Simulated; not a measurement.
Mg₃Pa, relaxed from a TiAl3-type start to space group Fm-3m (read at 0.02 Å)

Level of theory: DFT, PBEsol, scalar-relativistic, collinear spin; plane waves to 420 eV with PAW datasets, 8×8×8 k-mesh, Gaussian smearing of 0.05 eV; PAW files: the program's generated set soft_2.

```
CELL_PARAMETERS angstrom
-2.53964 2.53964 3.60420
2.53964 -2.53964 3.60420
2.53964 2.53964 -3.60420
ATOMIC_POSITIONS crystal
Pa 0.00000 0.00000 0.00000
Mg 0.50000 0.50000 0.00000
Mg 0.75000 0.25000 0.50000
Mg 0.25000 0.75000 0.50000
```

The start was a prototype's sites filled with these elements, not a measured cell.

Magnetic state: ferromagnetic, site spin moments Pa 0.74 μB.

The cell has space group I4/mmm (read at 0.01 Å). In it the stress is 0.05, 0.05, -0.09, 0.00, 0.00, 0.00 GPa, so the shape isn't fully relaxed, and the largest force component 0.000 eV/Å. Each change below starts from this cell, without further relaxation. Stress is in GPa, positive in compression, in the order xx, yy, zz, yz, xz, xy; energies are counted from the cell above and are free energies with the smearing's entropy, which match forces and stress in a metal.

Q: What happens when atom 4 (Mg) is moved by 0.08 Å along y?

A: The energy changes by 14.8 meV per cell, and the force on it along the shift is -0.370 eV/Å (−F/u = 4.62 eV/Å²). Stress: 0.03, 0.14, -0.02, 0.47, 0.00, 0.00.
| atom | Fx (eV/Å) | Fy | Fz |
| --- | --- | --- | --- |
| Pa1 | 0.000 | 0.279 | 0.021 |
| Mg2 | 0.000 | 0.094 | -0.009 |
| Mg3 | 0.000 | -0.003 | 0.001 |
| Mg4 | 0.000 | -0.370 | -0.013 |
In a harmonic crystal the energy would rise by −½F·u = ½ × 4.62 × 0.08² eV = 14.8 meV, which matches.

Q: What stress follows from an engineering strain of 3 % in yy, atoms carried along?

A: 0.12, -3.14, -1.06, 0.00, 0.00, 0.00 GPa; the energy changes by 27.8 meV per cell. Spin moments: Pa 0.79 μB.
```tsv
atom	Fx (eV/Å)	Fy	Fz
Pa1	0.000	0.000	0.000
Mg2	0.000	0.000	0.000
Mg3	0.000	0.000	-0.093
Mg4	0.000	0.000	0.093
```
The change of the stress over the strain gives a clamped-atom stiffness of about 106 GPa for this component, a secant value that lies under the elastic constant in tension and over it in compression, by several per cent for each per cent of strain.
In a harmonic crystal the energy would rise by V(½Cε² − σ₀ε), with σ₀ the stress of the unstrained cell, = 26.9 meV, close to the run's value; the rest has the sign of the anharmonic part, which a secant stiffness overstates.

Scalar-relativistic only: spin–orbit splittings of the heavy atoms' levels are missing. The run wasn't fully tested for a lower electronic state. Site moments are of spin, integrated over atomic spheres. Only parallel moments were tried, so the real magnetic order may be another.

Cost: 3 timed runs behind this (inputs of 4 atoms) took 18 to 34 s of wall time each, on 4 threads (processor not recorded). The program was a development build.
